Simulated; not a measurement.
The relaxed structure here is a generated cell of Mo: the first start was made by placing the elements on the sites of a structure type, and the end was not matched to a known phase here, so it may be hypothetical. Known forms of Mo include space group No. 229.

The end point of a relaxation of Mo. Method: PBEsol (plane waves to 420 eV, PAW, scalar-relativistic).

```xyz
2
Lattice="2.7302 0.0000 0.0000 -1.3651 2.3644 0.0000 0.0000 0.0000 4.8369" Properties=species:S:1:pos:R:3 pbc="T T T"
Mo     0.0000     1.5763     1.2092
Mo     1.3651     0.7881     3.6277
```

Determine the symmetry and give the standard cell with its independent sites.

Space group P6₃/mmc (No. 194); a = 2.730 Å, b = 2.730 Å, c = 4.837 Å, α = 90.00°, β = 90.00°, γ = 120.00°

| atom | site | symmetry | x | y | z |
|---|---|---|---|---|---|
| Mo | 2c | -6m2 | 0.3333 | 0.6667 | 0.2500 |

This is the hcp (Mg type).

Give the shortest distances between elements (the closest pairs, up to four, under 3.6 Å).

Mo–Mo 2.73 Å.

- Volume per atom: 15.61 Å³
- Density: 10.20 g/cm³
- Band gap: no gap (metallic)
- Density of states at the Fermi level: about 1.1 states/eV/atom (0.05 eV Fermi–Dirac broadening, 19×19×10 k-mesh)

No spin polarisation in the result.

The run could not lose the symmetry of its start: the end is stationary, and may be a saddle point rather than a minimum.

All atoms sit on sites fixed by symmetry, so only the cell could relax.
